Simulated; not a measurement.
A run. Input:

Input:
```yaml
crystal:
  lattice:
    - [5.1813384225, 0.0, 0.0]
    - [0.0, 4.9757276277, 0.0]
    - [0.0, 0.0, 4.9960405746]
  atoms:
    - { symbol: Hf, position: [0.0329205538, 0.2680493123, 0.2431766584] }
    - { symbol: Hf, position: [0.9670794462, 0.7319506877, 0.7431766584] }
    - { symbol: Hf, position: [0.4670794462, 0.2680493123, 0.7431766584] }
    - { symbol: Hf, position: [0.5329205538, 0.7319506877, 0.2431766584] }
    - { symbol: O, position: [0.3689557155, 0.0730857875, 0.3788726728] }
    - { symbol: O, position: [0.6310442845, 0.9269142125, 0.8788726728] }
    - { symbol: O, position: [0.1310442845, 0.0730857875, 0.8788726728] }
    - { symbol: O, position: [0.8689557155, 0.9269142125, 0.3788726728] }
    - { symbol: O, position: [0.7354897338, 0.4585263627, 0.4909506687] }
    - { symbol: O, position: [0.2645102662, 0.5414736373, 0.9909506687] }
    - { symbol: O, position: [0.7645102662, 0.4585263627, 0.9909506687] }
    - { symbol: O, position: [0.2354897338, 0.5414736373, 0.4909506687] }
kpoints:
  mp_grid: { grid: [6, 6, 6] }
  band_path:
    path:
      - [[0.0, 0.0, 0.0], [0.5, 0.0, 0.0], [0.5, 0.5, 0.0], [0.0, 0.5, 0.0], [0.0, 0.0, 0.0], [0.0, 0.0, 0.5], [0.5, 0.0, 0.5], [0.5, 0.5, 0.5], [0.0, 0.5, 0.5], [0.0, 0.0, 0.5]]  # Γ-X-S-Y-Γ-Z-U-R-T-Z
      - [[0.5, 0.0, 0.0], [0.5, 0.0, 0.5]]  # X-U
      - [[0.0, 0.5, 0.0], [0.0, 0.5, 0.5]]  # Y-T
      - [[0.5, 0.5, 0.0], [0.5, 0.5, 0.5]]  # S-R
      - [VBM, CBM]
    npoints: 9
basis: { xc_grid: 2 }
hamiltonian:
  xc: lda
  pseudopotentials: { kind: paw }
scf:
  n_extra_bands: 24
  convergence: { dr2_threshold: 0.0000000001 }
  occupations: { method: fixed }
checkpoint: { write: static.run }
output:
  forces: true
  stress: true
  eigenvalues: true
  cutoff_correction: 700 eV
  dos:
    e_range: [-15.0, 12.0]
    de: 0.05
    nscf_kmesh: { grid: [8, 9, 9] }
    projected: { site_lists: { cell: [Hf, O] } }
```

Output (shortened):

```
Pseudopotential: Hf, paw, valence charge 26
Pseudopotential: O, paw, valence charge 6
Functional definition: SPW92
Crystal: 12 atoms, lattice volume = 128.803 Å³
Basis set: ecut = 420 eV, 2553 PW (Γ), exchange–correlation on 72×72×72 points (8 copies of the dense FFT grid, shifted against one another)
Bands: 100, of which v1, the nominal top of the filled ones, is band 76 counted from 1 (75 counted from 0)
Symmetry: 4 space group operations
Space group: Pca21 (ITA 29), of the structure as read, at distance tolerance 5.1e-5 Å
k-points: 64 of 216 (time reversal used)
SCF iter   1: F=—  HF=-66372.598681 eV  |F-HF|=—  |Δ(HF+E_count)|=         —  Δρ=2.03e-2  dr2=4.68e-1  ethr=1.77e-3  ⟨swp⟩=4.0  Hψ=17382  notcnv=0  defer=1172
preconditioner: auto → Resta (q_TF=auto, 2.805 Å⁻¹)
SCF iter   2: F=—  HF=-66372.480219 eV  |F-HF|=—  |Δ(HF+E_count)|=   1.18e-1  Δρ=4.87e-3  dr2=1.02e-2  ethr=3.08e-4  ⟨swp⟩=2.0  Hψ=9045  notcnv=0  defer=1393
SCF iter   3: F=—  HF=-66372.477532 eV  |F-HF|=—  |Δ(HF+E_count)|=   2.69e-3  Δρ=2.48e-3  dr2=3.81e-3  ethr=6.68e-6  ⟨swp⟩=2.0  Hψ=8988  notcnv=0  defer=1404
SCF iter   4: F=—  HF=-66372.477348 eV  |F-HF|=—  |Δ(HF+E_count)|=   1.84e-4  Δρ=1.13e-3  dr2=1.07e-3  ethr=2.51e-6  ⟨swp⟩=2.0  Hψ=8753  notcnv=0  defer=1404
SCF iter   5: F=—  HF=-66372.476534 eV  |F-HF|=—  |Δ(HF+E_count)|=   8.13e-4  Δρ=2.66e-4  dr2=8.12e-5  ethr=7.01e-7  ⟨swp⟩=2.0  Hψ=8617  notcnv=0  defer=1107
SCF iter   6: F=—  HF=-66372.476503 eV  |F-HF|=—  |Δ(HF+E_count)|=   3.13e-5  Δρ=4.56e-5  dr2=3.86e-6  ethr=5.34e-8  ⟨swp⟩=2.0  Hψ=9047  notcnv=0  defer=1107
SCF iter   7: F=—  HF=-66372.476488 eV  |F-HF|=—  |Δ(HF+E_count)|=   1.46e-5  Δρ=2.79e-5  dr2=7.47e-7  ethr=2.54e-9  ⟨swp⟩=2.0  Hψ=10157  notcnv=0  defer=1107
SCF iter   8: F=—  HF=-66372.476488 eV  |F-HF|=—  |Δ(HF+E_count)|=   1.52e-7  Δρ=7.46e-6  dr2=7.12e-8  ethr=4.91e-10  ⟨swp⟩=2.0  Hψ=9148  notcnv=0  defer=1107
SCF iter  11: F=-66372.476488 eV  HF=-66372.476488 eV  |F-HF|=0.00e0  |Δ(HF+E_count)|=    0.00e0  Δρ=9.01e-8  dr2=8.28e-12  ethr=1.00e-12  ⟨swp⟩=10.8  Hψ=30589  notcnv=0
SCF 1 converged in 11 iterations: F = -66372.476488 eV  dr2 = 8.28e-12
NSCF: frozen V_eff on 64 k-points
NSCF: frozen V_eff on 64 k-points
NSCF: frozen V_eff on 64 k-points
NSCF: frozen V_eff on 64 k-points
NSCF: frozen V_eff on 45 k-points
NSCF: frozen V_eff on 10 k-points
NSCF: frozen V_eff on 20 k-points
NSCF: frozen V_eff on 28 k-points
NSCF: frozen V_eff on 18 k-points
NSCF: frozen V_eff on 20 k-points
NSCF: frozen V_eff on 16 k-points
NSCF: frozen V_eff on 17 k-points
NSCF: frozen V_eff on 5 k-points
NSCF: frozen V_eff on 122 k-points
NSCF: frozen V_eff on 125 k-points
SCF converged after 11 iterations
Free energy (F): -66372.476488 eV
Harris-Foulkes:  -66372.476488 eV  (|F-HF|=0.00e0)
Internal energy: -66372.476488 eV  (E = F + TS)
E sigma→0 (E₀):  -66372.476488 eV
Estimated correction to a cutoff of 700 eV: -0.083704 eV
Fermi energy:    15.241029 eV
--- Per-component energies (eV) ---
  E_band       = 189.050382
  E_kinetic    = 3092.607055
  E_local      = -23169.376380  (includes V_loc(G=0)·N_el)
  E_nonlocal   = -4523.938848
  E_hartree    = 10619.993358
  E_xc         = -1773.319743
  E_vxc        = -1816.449978  (∫ρ·V_xc dr)
  E_paw        = -27922.069255  (= ΣΔE_a)
  E_vpaw       = 5366.201556  (= ΣTr[D̂ρ^β])
  E_aug_tail   = 0.020225  (compensation charges beyond the density's cutoff)
  E_ewald      = -22706.997242
  E_core_change = 10.604342  (= ΣΔE_core)
  E_smearing   =  0.000000  (= −TS)
  E_closure    = 0.000000  (closes the sum)
  Σ components = -66372.476488   (vs F -66372.476488, Δ=0.00e0)
  [band-id]    e_kinetic+e_local+e_nonlocal+2·e_hartree+e_vxc+e_vpaw+e_augmentation_tail = 189.050345   (vs E_band 189.050382, Δ=-3.70e-5)
--- Forces (eV/Å), atoms counted from 1 ---
  atom   1  Hf    -0.00029442     0.00030478    -0.00025657
  atom   2  Hf     0.00029442    -0.00030478    -0.00025657
  atom   3  Hf     0.00029442     0.00030478    -0.00025657
  atom   4  Hf    -0.00029442    -0.00030478    -0.00025657
  atom   5  O     -0.00010190     0.00024639     0.00036303
  atom   6  O      0.00010190    -0.00024639     0.00036303
  atom   7  O      0.00010190     0.00024639     0.00036303
  atom   8  O     -0.00010190    -0.00024639     0.00036303
  atom   9  O      0.00056171     0.00006522    -0.00010618
  atom  10  O     -0.00056171    -0.00006522    -0.00010618
  atom  11  O     -0.00056171     0.00006522    -0.00010618
  atom  12  O      0.00056171    -0.00006522    -0.00010618
  max |Σ_I F_I| component: 1.09e-6 eV/Å
--- Stress (GPa, compression-positive) ---
       -0.004964       0.000000       0.000000
        0.000000      -0.013328       0.000000
        0.000000       0.000000      -0.006976
  P = ⅓ Tr σ = -0.0084 GPa (-0.084 kbar)
--- Band table (eV; the first three rows and the last of 64) ---
  k-point 0: bands = ["-44.9113", "-44.8872", "-44.8869", "-44.8847", "-14.1019", "-14.0814", "-14.0761", "-13.7672", "-13.7186", "-13.7089", "-13.6910", "-13.6763", "-13.6655", "-13.5494", "-13.5306", "-13.5277", "-2.9029", "-1.3846", "-1.1554", "-1.1293", …
  k-point 1: bands = ["-44.9096", "-44.8872", "-44.8869", "-44.8865", "-14.0718", "-14.0610", "-14.0581", "-13.7996", "-13.7147", "-13.7134", "-13.7133", "-13.6759", "-13.6436", "-13.5598", "-13.5578", "-13.5396", "-2.7704", "-1.3632", "-1.1653", "-1.1592", …
  k-point 2: bands = ["-44.9047", "-44.8914", "-44.8871", "-44.8869", "-14.0175", "-13.9957", "-13.9915", "-13.8732", "-13.7759", "-13.7131", "-13.7013", "-13.7010", "-13.6224", "-13.6028", "-13.5797", "-13.5623", "-2.4058", "-1.4122", "-1.3090", "-1.1955", …
  k-point 63: bands = ["-44.8925", "-44.8925", "-44.8925", "-44.8925", "-14.0806", "-14.0806", "-14.0806", "-14.0806", "-13.6176", "-13.6176", "-13.6176", "-13.6176", "-13.5838", "-13.5838", "-13.5838", "-13.5838", "-1.6825", "-1.6825", "-1.6825", "-1.6825", …
```

Cost: about 10 core-minutes (a rough figure) on shared cores.

Space group Pca2_1. Symmetry was held in the LDA relaxation; phonons on a q-mesh show no instability. No spin polarisation was allowed. Spin–orbit coupling is left out wherever it is not named.

Potentials: the later of the program's two PAW sets.

The program is a plane-wave DFT code.
